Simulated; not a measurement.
Ti:
```yaml
crystal:
  lattice:
    - [4.49485, 0.00000, 0.00000]
    - [-2.24743, 3.89266, 0.00000]
    - [0.00000, 0.00000, 2.78536]
  atoms:
    - { symbol: Ti, position: [0.00000, 0.00000, 0.00000] }
    - { symbol: Ti, position: [0.33333, 0.66667, 0.50000] }
    - { symbol: Ti, position: [0.66667, 0.33333, 0.50000] }
```

Relaxed with PBE+D3(BJ). Special points in fractions of this cell's reciprocal vectors: Γ (0.000, 0.000, 0.000); M (0.500, 0.000, 0.000); K (0.333, 0.333, 0.000); A (0.000, 0.000, 0.500); L (0.500, 0.000, 0.500); H (0.333, 0.333, 0.500).

### Question
List the band energies nearest the Fermi level at these points for the unnamed program at the PBE+D3(BJ) level (PAW).

### Answer
In eV from the Fermi level; about four levels below and three above (degenerate sets whole), none deeper than 8.9 eV; points with the same levels are listed once.

| k | below | above |
|---|---|---|
| Γ | -0.72 -0.72 -0.63 -0.63 0.00 | 0.72 1.36 1.36 |
| M | -2.75 -0.46 -0.44 -0.39 | 0.04 0.57 1.06 |
| K | -3.17 -3.17 -0.33 -0.33 -0.07 | 0.10 0.44 0.44 |
| A | -2.21 -1.75 -1.75 -1.73 | 1.10 1.10 1.33 1.33 |
| L | -1.83 -1.28 -0.70 -0.69 | 0.35 0.85 1.08 |
| H | -1.48 -1.48 -1.17 -1.17 -1.03 | 0.68 0.68 0.82 0.82 |

Space group P6/mmm. This is a known high-pressure phase of the composition, computed here at zero pressure and temperature. The cell was relaxed with PBE+D3(BJ) under the symmetry of its start; its stability against distortions is not shown here. No spin polarisation was allowed. The pairwise dispersion correction was not fitted to metals.

Potentials: the earlier of the program's two PAW sets.
